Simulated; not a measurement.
A starting guess for As:

```yaml
crystal:
  lattice:
    - [1.87975, 1.08527, 3.48577]
    - [-1.87975, 1.08527, 3.48577]
    - [0.00000, -2.17055, 3.48577]
  atoms:
    - { symbol: As, position: [0.22754, 0.22754, 0.22754] }
    - { symbol: As, position: [0.77246, 0.77246, 0.77246] }
```

Task: What pressure and largest force component does plane-wave PAW PBE find here?

Result: 3.5 GPa and 0.21 eV/Å.

Task: Cell and atoms are relaxed under the start's symmetry. What changes?

Result: The volume grows by 5.9 % and the energy changes by -11 meV/atom; space group R-3m. Structure at the end of this first relaxation, on a coarse k-mesh:
```yaml
crystal:
  lattice:
    - [1.90581, 1.10032, 3.59169]
    - [-1.90581, 1.10032, 3.59169]
    - [0.00000, -2.20064, 3.59169]
  atoms:
    - { symbol: As, position: [0.22641, 0.22641, 0.22641] }
    - { symbol: As, position: [0.77359, 0.77359, 0.77359] }
```

The PBE relaxation kept the symmetry of its start.

Potentials: the later of the program's two PAW sets.
